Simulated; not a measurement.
SiC (4H polytype, space group No. 186) under volume change, plane-wave PAW r²SCAN, shape and atoms relaxed at each volume.

```tsv
V (Å³/atom)	E − E(relaxed) (meV/atom)	P (GPa)	gap on the k-mesh (eV)
9.402	[?]	[?]	[?]
9.712	29.2	15.87	2.63
10.022	[?]	[?]	[?]
10.332	0.0	0.00	2.60
10.642	6.3	-6.35	2.58
10.952	24.0	-11.84	2.57
11.261	51.6	-16.57	2.55
```

Q: What belongs in the gaps?

A: 
- 10.022, E − E(relaxed) (meV/atom): 6.9
- 10.022, P (GPa): 7.36
- 10.022, gap on the k-mesh (eV): 2.61
- 9.402, E − E(relaxed) (meV/atom): 69.2
- 9.402, P (GPa): 25.73
- 9.402, gap on the k-mesh (eV): 2.64

Q: What does a third-order Birch–Murnaghan fit give for V₀, B₀ and B′?

A: V₀ = 10.33 Å³/atom, B₀ = 227 GPa, B′ = 3.9.

Q: How does the gap respond to pressure near equilibrium?

A: dE_g/d ln V ≈ -0.5 eV, so dE_g/dP = −(dE_g/d ln V)/B₀ ≈ 2.2 meV/GPa (for the gap sampled on this mesh).

Space group P6_3mc (4H polytype). The cell was relaxed with r²SCAN under the symmetry of its start.

Potentials: the later of the program's two PAW sets.
